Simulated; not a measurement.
# La in Fd-3m

Space group Fd-3m, origin choice 1 (No. 227); a = b = c = 6.562 Å, α = β = γ = 90.00°

| atom | site | symmetry | x | y | z |
|---|---|---|---|---|---|
| La | 8a | -43m | 0.0000 | 0.0000 | 0.0000 |

### Question
Decompose the zone-centre vibrations into irreducible representations and say which are IR or Raman active.

### Answer
Point group m-3m, 2 atoms in the primitive cell, 6 modes. Γ = T2g + T1u. Acoustic: T1u. IR active: none. Raman active: T2g. Silent: none. (Labels as in phonopy's character tables, standard setting.)

### Question
Which tensor components does the point group allow?

### Answer
```
Item                                                                                   Result
------------------------  -------------------------------------------------------------------
Point group                                                                              m-3m
Centre of inversion                                                                       yes
Chiral (Sohncke) group                                                                     no
Spontaneous polarisation                                                            forbidden
Dielectric tensor                                       1 independent; non-zero ε11, ε22, ε33
Piezoelectric tensor                                                                 all zero
Elastic tensor            3 independent; non-zero C11, C12, C13, C22, C23, C33, C44, C55, C66
```

(Cartesian frame: a along x, b in the xy plane; Voigt indices.)

Relaxed structure: PBEsol, not spin-polarised, no dispersion term. The cell is a decorated prototype, which may or may not be a known phase. (spglib and pymatgen; tolerance 0.01 Å.)
